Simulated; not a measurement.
## What DFT gives for Nb3Sb

```
Nb Sb
1.0
     5.26733    0.00000    0.00000
     0.00000    5.26733    0.00000
     0.00000    0.00000    5.26733
Nb Sb
6 2
Cartesian
  1.3168 0.0000 2.6337
  2.6337 3.9505 0.0000
  3.9505 0.0000 2.6337
  2.6337 1.3168 0.0000
  0.0000 2.6337 3.9505
  0.0000 2.6337 1.3168
  0.0000 0.0000 0.0000
  2.6337 2.6337 2.6337
```

Single point with r2SCAN, no spin polarisation. Cutoff 500 eV, PAW datasets, 7×7×7 Γ-centred k mesh, gaussian filling (width 0.171 eV).

Question: What do density and ELF say about some of the short contacts?

Answer: Nb–Nb at 2.63 Å: least valence density 0.45 e/Å³ and ELF 0.32 there. Nb–Sb at 2.94 Å: least valence density 0.25 e/Å³ and ELF 0.20 there. Both are smooth PAW fields, read partly inside the augmentation spheres.

Question: What is the formation energy?

Answer: -0.36 eV an atom against the elements' usual phases (free molecules for gases, crystals otherwise, with no correction for O₂ or N₂), so it is bound against them; other compounds may still compete. Relaxing would lower it.

Question: How is the charge shared?

Answer: Bader charges in e: Nb +0.38, Sb -1.13. In the mean Nb gives up most and Sb takes most.

Question: Metal or insulator?

Answer: It is a metal, with about 3.7 states/eV a cell as the mean within 0.25 eV of the Fermi level, mostly Nb d (90 %).

Origin: a known structure type with other elements, at an estimated volume, so it need not be a known compound. Caveats: wide smearing.

Cost: the run behind this (8 atoms in its input) took 74 s on one thread (processor not recorded). The program was a development build.
